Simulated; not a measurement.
Input:

ZrSiO4 (zircon type, space group I4_1/amd)

```cif
data_O8Si2Zr2
_chemical_formula_sum 'O8 Si2 Zr2'
_space_group_name_H-M_alt 'P 1'
_space_group_IT_number 1
_cell_length_a 5.60043
_cell_length_b 5.60043
_cell_length_c 5.60043
_cell_angle_alpha 106.810
_cell_angle_beta 106.810
_cell_angle_gamma 114.936
loop_
_space_group_symop_operation_xyz
  'x, y, z'
loop_
_atom_site_label
_atom_site_type_symbol
_atom_site_fract_x
_atom_site_fract_y
_atom_site_fract_z
_atom_site_occupancy
O1 O 0.13590 0.31966 0.81624 1
O2 O 0.61410 0.93034 0.68376 1
O3 O 0.24658 0.93034 0.31624 1
O4 O 0.50342 0.31966 0.18376 1
O5 O 0.68034 0.86410 0.18376 1
O6 O 0.06966 0.75342 0.68376 1
O7 O 0.06966 0.38590 0.31624 1
O8 O 0.68034 0.49658 0.81624 1
Si1 Si 0.50000 0.50000 0.00000 1
Si2 Si 0.25000 0.75000 0.50000 1
Zr1 Zr 0.75000 0.25000 0.50000 1
Zr2 Zr 0.00000 0.00000 0.00000 1
```

The volume is varied about the relaxed value V₀ at fixed cell shape. The atoms relax within the cell's symmetry.

Calculation: PBE (plane waves to 420 eV, PAW, scalar-relativistic). k mesh 6×6×6 (Γ-centred), Fermi-Dirac smearing 0.05 eV. Energies are smeared free energies. Stress and pressure are positive under compression. With the shape held, the modulus is that of even scaling; a crystal free to change shape is softer. ZrSiO4 is run without spin polarisation. ZrSiO4 was relaxed with its symmetry unable to fall. ΔE is measured from the relaxed starting cell.

The scan covers V/V₀ from 0.840 to 1.160 in 13 points.

Question: What is the fitted pressure derivative B₀′?

Answer: 4.5.

Question: What bulk modulus at fixed cell shape B₀ follows from a third-order Birch-Murnaghan fit?

Answer: 207 GPa.

(A scan under strain: stresses follow from slopes of the energy per volume, elastic moduli from its curvatures.)
